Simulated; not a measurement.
## An added Pb started as a split pair with a Pb atom in rocksalt PbTe, 65 atoms, charge 0

Computed with DFT, PBEsol, PAW, plane waves.

Command:

```sh
dft run in.yaml --threads 11 --pin off --max-ram 161500MiB --runs-dir r --events-out ev --progress --plain --backend cuda --devices 0, --max-vram 75GiB
```

The input less its lattice and atoms:

```yaml
crystal:
  symmetry: { detect: false }
kpoints:
  mp_grid: { grid: [1, 1, 1], shift: [0.25, 0.25, 0.25] }
hamiltonian:
  xc: pbesol
scf:
  occupations: { method: fermi_dirac, width: 0.01 }
relax:
  f_tol: 0.03
  max_steps: 80
  escape_saddle: false
  adjacent_minimum: "off"
output:
  forces: true
  eigenvalues: true
  populations: true
```

Start:

```
Te Pb
1.0
    12.88000    0.00000    0.00000
     0.00000   12.88000    0.00000
     0.00000    0.00000   12.88000
Te Pb
32 33
Direct
  0.24757 0.99895 0.99957
  0.24680 0.99935 0.50019
  0.24872 0.50414 0.00148
  0.24978 0.49833 0.49957
  0.74852 0.00163 0.99955
  0.75239 0.00384 0.50087
  0.75163 0.49835 0.00143
  0.75128 0.50180 0.49974
  0.00171 0.25104 0.00003
  0.00031 0.24870 0.49883
  0.00129 0.75128 0.00123
  0.99945 0.74981 0.50020
  0.50093 0.25148 0.99790
  0.49821 0.24785 0.49933
  0.49999 0.74790 0.99847
  0.49897 0.75027 0.50056
  0.00033 0.99997 0.24987
  0.00280 0.99947 0.75062
  0.00095 0.49883 0.25266
  0.99896 0.49925 0.75028
  0.49864 0.99871 0.24979
  0.50088 0.00016 0.74596
  0.50001 0.50087 0.24825
  0.50117 0.50084 0.75198
  0.24966 0.25027 0.24915
  0.24967 0.25168 0.74921
  0.25005 0.74919 0.24705
  0.25027 0.75042 0.74883
  0.75193 0.24928 0.25015
  0.75128 0.25000 0.74903
  0.75126 0.74776 0.24847
  0.74970 0.74745 0.75004
  0.00119 0.00053 0.99939
  0.00147 0.99808 0.50195
  0.00287 0.49970 0.00094
  0.00055 0.50085 0.50008
  0.49811 0.00194 0.00068
  0.49812 0.99952 0.49939
  0.49718 0.50185 0.99877
  0.41118 0.41128 0.50133
  0.25014 0.25126 0.00072
  0.25030 0.25076 0.49929
  0.24951 0.75181 0.99976
  0.24731 0.74739 0.50207
  0.75010 0.25024 0.00030
  0.74831 0.25040 0.49823
  0.74981 0.75045 0.99882
  0.74739 0.75022 0.49601
  0.25074 0.99959 0.25227
  0.25198 0.99913 0.75228
  0.24925 0.49899 0.24921
  0.25004 0.49854 0.74799
  0.75111 0.99854 0.24641
  0.74990 0.99890 0.75214
  0.74959 0.50179 0.25087
  0.74751 0.49959 0.75000
  0.00313 0.24971 0.24871
  0.00005 0.25198 0.74854
  0.99745 0.74899 0.24924
  0.99968 0.74600 0.74897
  0.50170 0.24998 0.25071
  0.49900 0.24865 0.74896
  0.50162 0.74851 0.24837
  0.49988 0.74988 0.74835
  0.58994 0.58573 0.49909
```

Steps:

```json
{"step": "start", "energy less the first (eV)": "0.000", "largest force component (eV/Å)": "7.785"}
{"step": "1", "energy less the first (eV)": "-5.476", "largest force component (eV/Å)": "2.414"}
{"step": "2", "energy less the first (eV)": "-6.770", "largest force component (eV/Å)": "1.021"}
{"step": "3", "energy less the first (eV)": "-7.395", "largest force component (eV/Å)": "0.984"}
{"step": "4", "energy less the first (eV)": "-7.759", "largest force component (eV/Å)": "0.555"}
{"step": "5", "energy less the first (eV)": "-8.078", "largest force component (eV/Å)": "0.455"}
{"step": "6", "energy less the first (eV)": "-8.264", "largest force component (eV/Å)": "0.351"}
{"step": "7", "energy less the first (eV)": "-8.395", "largest force component (eV/Å)": "0.194"}
{"step": "8", "energy less the first (eV)": "-8.455", "largest force component (eV/Å)": "0.093"}
{"step": "9", "energy less the first (eV)": "-8.483", "largest force component (eV/Å)": "0.049"}
{"step": "10", "energy less the first (eV)": "-8.489", "largest force component (eV/Å)": "0.081"}
{"step": "11", "energy less the first (eV)": "-8.492", "largest force component (eV/Å)": "0.021"}
{"step": "12", "energy less the first (eV)": "-8.492", "largest force component (eV/Å)": "0.021"}
```

A structure on the way, about -8.26 eV from the start:

```
Te Pb
1.0
    12.88000    0.00000    0.00000
     0.00000   12.88000    0.00000
     0.00000    0.00000   12.88000
Te Pb
32 33
Direct
  0.25005 0.00210 0.99916
  0.24754 0.01211 0.49931
  0.25335 0.50219 0.99132
  0.23960 0.53226 0.47734
  0.75000 0.99793 0.99850
  0.74665 0.98314 0.49876
  0.75300 0.49790 0.00422
  0.77489 0.46508 0.50516
  0.00198 0.24977 0.99876
  0.01267 0.24762 0.49901
  0.99793 0.74974 0.99841
  0.98343 0.74707 0.49878
  0.50246 0.25322 0.99120
  0.53317 0.23905 0.47645
  0.49777 0.75326 0.00443
  0.46535 0.77464 0.50500
  0.99991 0.99966 0.24923
  0.99809 0.99816 0.74917
  0.00088 0.49953 0.24801
  0.00517 0.49830 0.74912
  0.49984 0.00073 0.24829
  0.49833 0.00481 0.74946
  0.49974 0.49941 0.25804
  0.51248 0.51229 0.76215
  0.25536 0.25490 0.24791
  0.25013 0.24994 0.75111
  0.24428 0.75655 0.24662
  0.24554 0.75257 0.74823
  0.75684 0.24423 0.24592
  0.75266 0.24554 0.74779
  0.74498 0.74511 0.24919
  0.74623 0.74639 0.74883
  0.99994 0.99991 0.99987
  0.99682 0.99711 0.49944
  0.00295 0.50000 0.00033
  0.00746 0.49712 0.49966
  0.50030 0.00334 0.00078
  0.49704 0.00709 0.50018
  0.50463 0.50452 0.00991
  0.41352 0.41246 0.57135
  0.25132 0.25133 0.99755
  0.24718 0.24661 0.49555
  0.24800 0.75229 0.99825
  0.23043 0.76734 0.49785
  0.75241 0.24809 0.99762
  0.76792 0.23023 0.49746
  0.74859 0.74882 0.99959
  0.74504 0.74493 0.49852
  0.25082 0.00449 0.24688
  0.24776 0.00214 0.75043
  0.24913 0.50505 0.24082
  0.24954 0.50295 0.74839
  0.74977 0.99572 0.24861
  0.74880 0.99624 0.74974
  0.75130 0.49411 0.25439
  0.75795 0.49584 0.75539
  0.00467 0.25024 0.24641
  0.00222 0.24714 0.74990
  0.99586 0.74934 0.24808
  0.99612 0.74858 0.74968
  0.50547 0.24882 0.24029
  0.50308 0.24928 0.74835
  0.49408 0.75118 0.25449
  0.49575 0.75754 0.75561
  0.56502 0.56461 0.48391
```

End:

```
Te Pb
1.0
    12.88000    0.00000    0.00000
     0.00000   12.88000    0.00000
     0.00000    0.00000   12.88000
Te Pb
32 33
Cartesian
  3.2218 0.0085 12.8735
  3.2159 0.1435 6.4281
  3.2233 6.4530 12.7462
  3.0279 6.7211 6.1837
  9.6579 12.8682 12.8788
  9.6597 12.7259 6.4434
  9.6616 6.4245 0.1297
  9.8401 6.1490 6.7016
  0.0105 3.2194 12.8734
  0.1464 3.2136 6.4279
  12.8703 9.6555 12.8790
  12.7280 9.6574 6.4437
  6.4552 3.2215 12.7458
  6.7249 3.0257 6.1820
  6.4266 9.6599 0.1304
  6.1500 9.8380 6.7028
  0.0071 0.0046 3.2134
  12.8728 12.8706 9.6564
  12.7736 6.4463 3.2097
  0.1043 6.4292 9.6554
  6.4488 12.7712 3.2097
  6.4314 0.1021 9.6553
  6.2369 6.2341 3.0378
  6.6355 6.6330 9.8464
  3.2226 3.2204 3.1911
  3.2437 3.2416 9.6472
  3.1804 9.6772 3.2060
  3.2025 9.7027 9.6661
  9.6795 3.1778 3.2063
  9.7051 3.2000 9.6663
  9.6406 9.6379 3.2272
  9.6590 9.6564 9.6831
  0.0003 12.8778 12.8718
  12.8799 12.8774 6.4320
  0.0033 6.4379 12.8690
  12.8738 6.4389 6.4274
  6.4403 0.0018 12.8690
  6.4414 12.8716 6.4275
  6.4430 6.4420 0.0010
  5.5580 5.5547 7.2775
  3.2309 3.2287 12.8357
  3.2781 3.2750 6.3977
  3.1996 9.6819 12.8737
  3.0621 9.8119 6.4323
  9.6840 3.1977 12.8738
  9.8151 3.0603 6.4327
  9.6522 9.6502 0.0395
  9.6013 9.5995 6.4786
  3.2291 0.0109 3.1995
  3.2054 0.0409 9.6521
  3.1184 6.4458 3.0860
  3.2262 6.4897 9.6175
  9.6791 12.8399 3.2153
  9.6542 12.8681 9.6681
  9.6522 6.3949 3.2575
  9.7604 6.4350 9.7923
  0.0134 3.2266 3.1993
  0.0435 3.2034 9.6518
  12.8420 9.6765 3.2157
  12.8707 9.6519 9.6685
  6.4480 3.1159 3.0851
  6.4920 3.2240 9.6174
  6.3970 9.6502 3.2586
  6.4376 9.7581 9.7931
  7.3196 7.3182 5.5991
```

The run converged.

Time: 75 s of wall time on one NVIDIA H100 with 11 processor threads, on a host shared with other runs; peak host memory 1.7 GiB.

(1) How much energy did the relaxation gain, and which atom moved most?

The one k point has no symmetry partners, which can distort the end along one axis.

Results:

(1) 8.49 eV in 12 steps, from a start with small random displacements (neighbours that lie too close to an added atom are first pushed off); atom 65 (Pb) moved 0.90 Å, the median atom 0.07 Å (drift of the whole cell removed).
